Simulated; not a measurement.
**Electric field gradients in VPt**

Level of theory: DFT PBEsol, scalar-relativistic, plane waves, PAW. Settings: 420 eV plane-wave cutoff, Γ-centred 16×16×12 mesh, Fermi-Dirac smearing of 0.15 eV. No spin polarisation.

Equilibrium structure at this level:
```yaml
crystal:
  lattice:
    - [2.67403, 0.00000, 0.00000]
    - [0.00000, 2.67403, 0.00000]
    - [0.00000, 0.00000, 3.86078]
  atoms:
    - { symbol: V, position: [0.50000, 0.50000, 0.50000] }
    - { symbol: Pt, position: [0.00000, 0.00000, 0.00000] }
```

In a metal these results depend on the k mesh and the smearing. Spin–orbit coupling is left out, which matters for gradients at heavy nuclei.

**Question.** Give V_zz (10²¹ V/m²) and the asymmetry η at each distinct site.

**Answer.**
```tsv
atom	V_zz	η
V (atom 1)	1.39	0.00
Pt (atom 2)	-3.80	0.00
```

Cost: 1 run of about 0.27 core-minutes, on Arm Neoverse N1 (shared hosts).